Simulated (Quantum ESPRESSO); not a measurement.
## Sb2O3: field gradients at the nuclei

```xyz
20
Lattice="0.0000 5.6104 5.6104 5.6104 0.0000 5.6104 5.6104 5.6104 0.0000" Properties=species:S:1:pos:R:3 pbc="T T T"
Sb     4.0907     7.1301     7.1301
Sb     6.8959     6.8959     9.9353
Sb     7.1301     4.0907     7.1301
Sb     9.9353     9.9353     9.9353
Sb     4.0907     4.0907     4.0907
Sb     6.8959     9.9353     6.8959
Sb     7.1301     7.1301     4.0907
Sb     9.9353     6.8959     6.8959
O      5.6104     5.6104     9.1390
O      2.8052     2.8052     0.7234
O      5.6104     5.6104     2.0818
O      2.8052     2.8052     4.8870
O      9.1390     5.6104     5.6104
O      0.7234     2.8052     2.8052
O      2.0818     5.6104     5.6104
O      4.8870     2.8052     2.8052
O      5.6104     9.1390     5.6104
O      2.8052     0.7234     2.8052
O      5.6104     2.0818     5.6104
O      2.8052     4.8870     2.8052
```
The cell comes from the Materials Project (a computed structure). It is Sb2O3 in Fd-3m; whether this form has been observed was not checked. Stability against distortions was not tested. Forces on the atoms reach 0.31 eV/Å at this level.

Convention: |Vzz| is the largest principal value, η_Q = (Vxx − Vyy)/Vzz, |C_Q| = |eQVzz/h|. Cores are frozen. Against all-electron runs on small test molecules, this scheme's |Vzz| missed by −2 to +6 % on O. Sb had no test against all-electron runs. Spin–orbit coupling is left out, a limit on Sb.

Quadrupole moments taken as inputs (sizes, barn, from the tables of PySCF and pymatgen): ¹²¹Sb 0.543, ¹⁷O 0.0256.

Question: What do the calculations give at each independent site (field gradients by a PBE PAW density (pw.x of a modified build of Quantum ESPRESSO, JTH datasets) with the all-electron reconstruction of Petrilli and co-workers, 22.5 Ha, k-mesh 4×4×4 through Γ)?

Answer: 
```json
[
 {"site": "Sb (atoms 1, 2, 3, 4, 5, 6, …)", "site symmetry": "3m", "Vzz (10²¹ V/m²)": "-35.50", "η_Q": "0.00", "∣C_Q∣ (MHz)": "466 (¹²¹Sb)"},
 {"site": "O (atoms 9, 10, 11, 12, 13, 14, …)", "site symmetry": "2mm", "Vzz (10²¹ V/m²)": "9.82", "η_Q": "0.73", "∣C_Q∣ (MHz)": "6.08 (¹⁷O)"}
]
```
